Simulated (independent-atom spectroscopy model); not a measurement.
Photoelectron survey of KZn₁₃

Material: KZn₁₃, density 6.557 g/cm³ (from a DFT-relaxed cell). Simulated survey. Each area is atoms × Dirac-Hartree-Slater cross section × dipole angular factor (unpolarised light) × TPP-2M mean free path, with flat transmission and tabulated elemental binding energies, so there are no chemical shifts. The TPP-2M gap parameter is set to 0, which shortens the paths if the solid is an insulator. Listed are full shells bound by more than 14 eV, with kinetic energy above 150 eV and area above 1 % of the strongest (a doublet is listed only if both partners pass the cuts on binding and kinetic energy, and then whole if its stronger partner passes 1 %); Auger lines and the 2s levels of N, O and F are left out, and shallow levels are bands in real solids.

Conditions: photon energy 1253.6 eV, 54.7° between source and analyser.

Peaks as binding energy (eV) (assignment, relative intensity): 88.6 (Zn 3p3/2, 28.2), 91.4 (Zn 3p1/2, 14.6), 139.8 (Zn 3s, 14.0), 294.6 (K 2p3/2, 2.9), 297.3 (K 2p1/2, 1.5), 378.6 (K 2s, 2.0), 1021.8 (Zn 2p3/2, 100.0), 1044.9 (Zn 2p1/2, 48.5).

Question: How do the shares of the listed intensity compare with the atomic fractions?

Answer: Zn: 97.0 % of the intensity, 92.9 % of the atoms; K: 3.0 % of the intensity, 7.1 % of the atoms. Subshell cross sections and mean free paths differ from peak to peak.
